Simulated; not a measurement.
Values for one crystal, relaxed and computed with PBEsol (plane waves, PAW); other levels are named.

```yaml
volume_per_atom: 17.33 Å³
electronic_character: metallic (no gap)
zone_centre_stability: no imaginary mode at Γ
highest_zone_centre_frequency: 242 cm⁻¹
Pressure derivative B′: 4.4
Density of states at the Fermi level: 1.7 states/eV per atom (mean over ±0.08 eV)
hill_bulk_and_shear_moduli: 201 and 76.2 GPa
```

Problem. Which of these materials gives this?
A. Cr3Os, A15 (Cr3Si type)
B. Pb2Au, I4/mcm (Pb on 8h, Au on 4a)
C. NbIr3, P6_3/mmc (Nb on 2d, Ir on 6h)
D. Nb3Au, A15 (Cr3Si type)

Solution. D, Nb3Au, A15 (Cr3Si type)

Space group Pm-3n (A15 (Cr3Si type)). The first step of the workflow began from a Materials Project structure, measured or hypothetical; the Crystallography Open Database files this formula in space group No. 223, but the cells were not matched. Its standing as an ambient phase is unchecked. Symmetry was held in the PBEsol relaxation. The run is not spin-polarised. As this level gives no gap, shear constants depend on the k-mesh and smearing (Fermi–Dirac, 0.1 eV here). As this level gives no gap, phonon frequencies hold no LO–TO term and depend on the k-mesh and smearing (Fermi–Dirac, 0.1 eV here). Spin–orbit coupling is left out wherever it is not named.

Potentials: the later of the program's two PAW sets.
